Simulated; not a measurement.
# In2SbSe3 and its competing phases

Computed with an electronic-structure code, DFT PBE, scalar-relativistic, plane waves, PAW. All cells share a 420 eV cutoff and Γ-centred k meshes spaced at most about 0.3 Å⁻¹ (about 0.25 or finer for metals, 2π included). No spin polarisation.

Energies over the elements count from the elements' standard structures at the same level, with no fitted energy shifts.

These are static total energies at zero pressure. These runs have no spin–orbit coupling, which can matter for Sb. The reference form of Se is held partly by dispersion forces, which this level lacks.

The competitors are the elements and 12 reference phases of this chemical system (from databases or known types, among them In2Sb, In2Se3, In3Sb, In3Se, In5Sb3, In6Se7, InSb, InSb3), relaxed at the same level; some compounds that the Crystallography Open Database lists (In9Se14) aren't among them, so the margin is a lower bound.

The candidate was reached from: a relaxed cell, shaken at random and relaxed again.

```
In Sb Se
1.0
     4.09588    0.00000    0.00000
     0.00000    4.50231    0.00000
     0.00000    0.00000   18.32643
In Sb Se
4 2 6
Direct
  0.50000 0.32650 0.32552
  0.50000 0.67350 0.82552
  0.00000 0.84973 0.17145
  0.00000 0.15027 0.67145
  0.00000 0.48942 0.04108
  0.00000 0.51058 0.54108
  0.50000 0.80396 0.97998
  0.50000 0.19604 0.47998
  0.50000 0.24679 0.16479
  0.50000 0.75321 0.66479
  0.00000 0.77954 0.31731
  0.00000 0.22046 0.81731
```

Task: Where does it stand against these competitors?

Result: Not stable. Its formation energy is -0.345 eV/atom. The lowest competing mixture at this composition is this:

| phase | space group | source | share of atoms | ΔE_f (eV/atom) |
| --- | --- | --- | --- | --- |
| Sb | - | element | 0.1667 | -0.0015 |
| In2Se3 | P6_1 (No. 169) | Materials Project | 0.8333 | -0.531 |

The lowest database cell of Sb (-0.0015) lies slightly below the reference, hence the non-zero entry.

The mixture lies at -0.443 eV/atom, and the candidate lies at least 98 meV/atom above it. The candidate matches no cell in the subsets of the Crystallography Open Database and the Materials Project at hand. Whether it is a true minimum wasn't tested by phonons.
